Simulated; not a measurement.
## fluorite-structured RaH₂

The computed numbers are results of PBEsol, scalar-relativistic (no spin polarisation) in a plane-wave PAW code at 600 eV, 6×6×6 k-mesh, Gaussian smearing of 0.05 eV; PAW files: the program's generated set soft_2.

```yaml
crystal:
  lattice:
    - [0.00000, 3.22811, 3.22811]
    - [3.22811, 0.00000, 3.22811]
    - [3.22811, 3.22811, 0.00000]
  atoms:
    - { symbol: Ra, position: [0.00000, 0.00000, 0.00000] }
    - { symbol: H, position: [0.25000, 0.25000, 0.25000] }
    - { symbol: H, position: [0.75000, 0.75000, 0.75000] }
```

This is a trial structure made by placing the elements on a prototype's sites, so it needn't be the stable form.

The run above is the reference. The same cell was run again with other input settings; several of them aren't fit for production, so the rows show the settings' effect and aren't properties of the material.

```tsv
keys changed	outcome	ΔE (meV/atom)	P (GPa)	gap on the mesh (eV)	cell moment (μB)	largest force component (eV/Å)	SCF iterations	rough core-seconds	new warnings
none (reference)	converged	0.0	0.0	1.34	–	0.000	–	–	–
kpoints.mp_grid.grid: [6, 6, 6] → [5, 5, 5]; scf.convergence.dr2_threshold: 1e-08	converged	-0.1	0.0	1.79	–	0.000	7	1.5	stress scf threshold loose
scf.mixing.algorithm: "anderson"; scf.mixing.beta: 0.3	converged	0.0	0.0	1.34	–	0.000	10	2.4	–
scf.mixing.algorithm: "msr1"; scf.mixing.beta: 0.7	converged	0.0	0.0	1.34	–	0.000	7	2.6	–
```

These changes also left energy (to 0.1 meV/atom), pressure, gap, moment and forces as in the reference: scf.algorithm: "density_mixing"; scf.mixing.preconditioner: "none" | scf.convergence.dr2_threshold: 1e-09; scf.occupations.method: "gaussian" → "fermi_dirac"; scf.occupations.width: 0.05 → 0.005.

ΔE is the energy with the smearing extrapolated to zero. It is left out where the change alters the Hamiltonian or the spin treatment. The varied runs start from atomic densities (corrected by the program's trained start where that serves), with the default search for lower states unless a row changes it.

Q: What happens with these changes: kpoints.mp_grid.grid: [6, 6, 6] → [9, 9, 9]?

A: outcome converged, ΔE (meV/atom) 0.0, P (GPa) 0.0, gap on the mesh (eV) 1.50, largest force component (eV/Å) 0.000, SCF iterations 7, rough core-seconds 4.

Q: What happens with these changes: hamiltonian.pseudopotentials: {"kind": "nc"}?

A: outcome refused, SCF iterations 0, rough core-seconds 0.1.

1 further run (cut off, refused for memory, with changed atoms or starts, or in doubt) is left out.

Of the reference: Kohn–Sham gaps of semilocal functionals lie under measured ones, often by a third or more. Scalar-relativistic only: spin–orbit splittings of the heavy atoms' levels are missing.

Hardware for the timed runs behind this: 4 threads of Arm Neoverse V2. The hosts were shared, and the program was a development build.
